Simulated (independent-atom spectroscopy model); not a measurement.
**Electron mean free paths of Ba₂LaCu₃O₇**

Material: Ba₂LaCu₃O₇, density 6.421 g/cm³ (from a DFT-relaxed cell). Computed with TPP-2M (inelastic) and free-atom Dirac partial waves (elastic, transport); the effective attenuation length for overlayers is L = λ(1 − 0.738 ω) with albedo ω = λ/(λ + λ_tr). The TPP-2M gap parameter is set to 0, which shortens the paths if the solid is an insulator. Both formulas are extrapolated above 2 keV.

TPP-2M valence count per formula unit: 88; free-electron plasmon energy 25.6 eV.

```csv
energy (eV),inelastic λ (nm),elastic (nm),transport (nm),albedo,attenuation length (nm)
300,0.782,0.484,1.60,0.328,0.593
500,1.09,0.626,2.56,0.298,0.848
700,1.38,0.751,3.67,0.273,1.10
1000,1.79,0.918,5.59,0.243,1.47
2250,3.37,1.49,16.2,0.172,2.94
4060,5.43,2.16,37.4,0.127,4.93
8000,9.56,3.40,104,0.085,8.96
10000,11.5,3.95,145,0.074,10.9
```
